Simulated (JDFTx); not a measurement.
System: AlRh(110) (Pm-3m bulk; lattice of mp-364, not re-optimised at this level), 1x1 cell of 8 atoms in 4 planes (Al/Rh outermost, slab composition Al4Rh4), area 12.54 Å² a face, 6.6 Å between the outermost planes in a cell 22.3 Å high; k mesh 8×6×1, Fermi width 0.01 Ha, no spin polarisation. Whether this polymorph is the ambient one wasn't checked.

Profiles through the double layer of this slab, charged, in soft-sphere model, water, 1 M KF; PBE, GBRV ultrasoft potentials, plane waves to 20/100 Ha, a modified build of JDFTx. z is the height above the outermost atoms, φ the plane-averaged electrostatic potential energy of an electron (zero in the bulk liquid), ρ_b the bound charge of solvent and ions, s the cavity shape function (0 in the solid, 1 in the liquid).

| z (Å) | n (e/Å³) | s | φ (eV) | ρ_b (10⁻³ e/Å³) |
|---|---|---|---|---|
| 0.90 | 0.1446 | 0.00 | -1.607 | -16.69 |
| 1.37 | 0.0562 | 0.06 | -0.445 | 6.24 |
| 1.83 | 0.0220 | 0.32 | -0.004 | 12.66 |
| 2.30 | 0.0084 | 0.74 | 0.040 | 7.89 |
| 2.76 | 0.0032 | 0.99 | 0.037 | 3.47 |
| 3.23 | 0.0012 | 1.00 | 0.032 | 1.31 |
| 3.69 | 0.0004 | 1.00 | 0.028 | 0.50 |
| 4.15 | 0.0002 | 1.00 | 0.024 | 0.20 |
| 4.62 | 0.0001 | 1.00 | 0.021 | 0.08 |
| 5.08 | 0.0000 | 1.00 | 0.018 | 0.04 |
| 5.55 | 0.0000 | 1.00 | 0.015 | 0.02 |
| 6.01 | 0.0000 | 1.00 | 0.013 | 0.01 |
| 6.48 | 0.0000 | 1.00 | 0.011 | 0.01 |
| 6.94 | 0.0000 | 1.00 | 0.010 | 0.01 |
| 7.41 | 0.0000 | 1.00 | 0.008 | 0.01 |

Is the electrode positively or negatively charged, and roughly by how much?

Negatively: σ = -10.7 μC/cm² per face. The liquid's bound charge is of the opposite sign overall, and far from the surface φ decays with the screening length (3.0 Å).
